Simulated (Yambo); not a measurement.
BSE-type run in Yambo on Na2Se (anti-fluorite, space group Fm-3m, No. 225), at zero momentum.

Quantum ESPRESSO step (PBE, PseudoDojo standard norm-conserving files, scalar-relativistic):
```
&CONTROL
  calculation = 'nscf'
  pseudo_dir = './pseudo'
  outdir = './out'
/
&SYSTEM
  ibrav = 0
  nat = 3
  ntyp = 2
  ecutwfc = 88.0
  ecutrho = 352.0
  occupations = 'fixed'
  force_symmorphic = .true.
  nbnd = 49
/
&ELECTRONS
  conv_thr = 3.0000000000000004e-09
  diago_full_acc = .true.
  diago_thr_init = 1e-08
/
ATOMIC_SPECIES
Na 22.9898 Na.upf
Se 78.9710 Se.upf
CELL_PARAMETERS angstrom
  0.000000000000   3.386531794000   3.386531794000
  3.386531794000   0.000000000000   3.386531794000
  3.386531794000   3.386531794000   0.000000000000
ATOMIC_POSITIONS crystal
Na   0.250000000000   0.250000000000   0.250000000000
Na   0.750000000000   0.750000000000   0.750000000000
Se   0.000000000000   0.000000000000   0.000000000000
K_POINTS automatic
8 8 8 0 0 0
```

Yambo input:
```
rim_cut
optics
bse
bss
dipoles
RandQpts= 1000000
RandGvec= 1 Ry
FFTGvecs= 40 Ry
BSKmod= "HARTREE"
BSEmod= "resonant"
BSSmod= "hs"
BSENGexx= 15 Ry
% KfnQP_E
 1.494 | 1.0 | 1.0 |
%
% BSEQptR
 1 | 1 |
%
% BSEBands
 15 | 21 |
%
% BEnRange
 0.0 | 10.2 | eV
%
% BDmRange
 0.15 | 0.15 | eV
%
BEnSteps= 204
% BLongDir
 1.0 | 0.0 | 0.0 |
%
BSHayTrs= -0.02
BSSNEig= 24
WRbsWF
```

From the report:

The dimension is k points × valence × conduction bands = 512 × 3 × 4 = 6144.
```
  [SLEPC] Approach                          : Krylov-Schur
  [SLEPC] Number of requested eigenvalues   :  24
  [SLEPC] Number of eigenvalues        [NEV]:  24
   [K] Dimension                                    :   6144
   [K] Bands                                        :  15  21
   [K] Exchange res                                 : yes
   [K] Correlation res                              : no
   [K] W interaction is bare                        : no
   [K] RL vectors exchange                          :   537
```

Bands and orbitals come from the standard potentials; the scissor and the G0W0 gaps come from a run at the same geometry on the stringent ones, which hold whole semicore shells in the valence.

Spin-orbit coupling is not included.

Geometry relaxed with PBEsol.
